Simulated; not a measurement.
## Zn3SnO: balancing the decomposition

Theory: DFT PBE, scalar-relativistic, plane waves, PAW. Settings: cutoff 420 eV, Γ-centred meshes spaced at most about 0.3 Å⁻¹, and about 0.25 Å⁻¹ or finer for metals (2π included), Gaussian smearing. No spin polarisation.

The zero of energy is the elements' standard structures at the same level (O₂ as a molecule); no fitted shifts are applied. The references include grey tin.

These are static total energies at zero pressure.

A trial structure of Zn3SnO (reached from: Mn3GaN type (Pm-3m); relaxed: space group Pm-3m (No. 221), a = 4.345 Å) has a formation energy of -0.118 eV/atom. At its composition the lowest mixture among the elements and 12 reference phases computed alike (others may be missing) consists of these:

```csv
phase,source,ΔE_f (eV/atom)
Zn (solid),element,-0.004
Sn (solid),element,0.000
ZnO (P6_3mc),Materials Project,-1.424
```

The lowest database cell of Zn (-0.004) lies slightly below the reference, hence the non-zero entry.

Task: Write the balanced decomposition and find its energy per atom, per formula unit and per mole of formula units.

Result: Balancing Zn, Sn and O gives Zn3SnO → 2 Zn + Sn + ZnO. The left side holds 5 atoms, and the products take 2/5 (Zn), 1/5 (Sn) and 2/5 (ZnO) of them. The mixture therefore lies at 2/5 × (-0.004) + 1/5 × (0.000) + 2/5 × (-1.424) = -0.571 eV/atom. The reaction energy is -0.571 − (-0.118) = -0.453 eV/atom. Times 5 atoms that is -2.265 eV per Zn3SnO, and times 96.485 it is -219 kJ per mole of Zn3SnO. Decomposition is downhill, so the trial structure is unstable against this mixture.
